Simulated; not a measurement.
Al2Cu in space group I4/mcm (No. 140; Cu on 4a, Al on 8h) at seven volumes, DFT-PBEsol with PAW potentials, shape and atoms relaxed at each. One row is withheld.

| V (Å³/atom) | P (GPa) |
|---|---|
| 13.153 | 12.67 |
| 13.587 | ? |
| 14.020 | 3.54 |
| 14.454 | 0.00 |
| 14.887 | -3.01 |
| 15.321 | -5.56 |
| 15.755 | -7.72 |

Problem. Fit the shown pressures and predict the withheld one.

Solution. Third-order Birch–Murnaghan: P = (3/2)B₀(x^(7/2) − x^(5/2))[1 + (3/4)(B′ − 4)(x − 1)] with x = (V₀/V)^(2/3). Least squares on the six rows gives V₀ = 14.453 Å³/atom, B₀ = 108.7 GPa, B′ = 4.50. At V = 13.587, x = 1.0421 and P = 7.72 GPa. The run itself gave 7.73 GPa.

The cell was relaxed with PBEsol under the symmetry of its start. No spin polarisation was allowed.

Potentials: the earlier of the program's two PAW sets. The files were generated under PBE; for other functionals the program regenerates the frozen cores, and for LDA and PBEsol the local potential too.
